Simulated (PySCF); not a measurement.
A molecule has these computed properties:

```
Item                                                                                                  Result
------------------------------------------------------------------------------------------------  ----------
mean static polarisability (HF/def2-TZVPD, PySCF; gas phase, geometry PBE0-D3(BJ)/def2-TZVP)      26.2 bohr³
orbital gap (ωB97X/def2-TZVPD, PySCF; gas phase, geometry B3LYP-D3(BJ)/def2-TZVP)                   11.41 eV
orbital gap (ωB97X/def2-TZVPD, PySCF; gas phase, geometry PBE0-D3(BJ)/def2-TZVP)                    11.44 eV
highest occupied level (ωB97X/def2-TZVPD, PySCF; gas phase, geometry PBE0-D3(BJ)/def2-TZVP)        -18.75 eV
orbital gap (PBE/def2-TZVPD, PySCF; gas phase, geometry PBE0-D3(BJ)/def2-TZVP)                       5.08 eV
mean static polarisability (PBE0/def2-TZVPD, PySCF; gas phase, geometry B3LYP-D3(BJ)/def2-TZVP)   25.8 bohr³
mean static polarisability (ωB97X/def2-TZVPD, PySCF; gas phase, geometry B3LYP-D3(BJ)/def2-TZVP)  25.6 bohr³
orbital gap (PBE0/def2-TZVPD, PySCF; gas phase, geometry B3LYP-D3(BJ)/def2-TZVP)                     7.12 eV
highest occupied level (PBE0/def2-TZVPD, PySCF; gas phase, geometry B3LYP-D3(BJ)/def2-TZVP)        -16.43 eV
```

### Question
Which substance is it?
(A) FSn+ (SMILES [F][Sn+])
(B) HClSn (SMILES [Cl][SnH])
(C) HFSn (SMILES [F][SnH])
(D) Cl2Sn+ (SMILES [Cl][Sn+][Cl], multiplicity 2)

### Answer
A, FSn+ (SMILES [F][Sn+]). The others differ: HClSn (SMILES [Cl][SnH]) has highest occupied level -7.05 eV (PBE0/def2-TZVPD, PySCF; gas phase, geometry r2SCAN-D4/def2-TZVP) and mean static polarisability 59.4 bohr³ (PBE0/def2-TZVPD, PySCF; gas phase, geometry r2SCAN-D4/def2-TZVP); Cl2Sn+ (SMILES [Cl][Sn+][Cl], multiplicity 2) has mean static polarisability 62.7 bohr³ (PBE0/def2-TZVPD, PySCF) and mean static polarisability 60.9 bohr³ (ωB97X/def2-TZVPD, PySCF; gas phase, geometry PBE0-D3(BJ)/def2-TZVP); HFSn (SMILES [F][SnH]) has highest occupied level -9.28 eV (ωB97X/def2-TZVPD, PySCF) and mean static polarisability 43.0 bohr³ (ωB97X/def2-TZVPD, PySCF; gas phase, geometry PBE0-D3(BJ)/def2-TZVP).
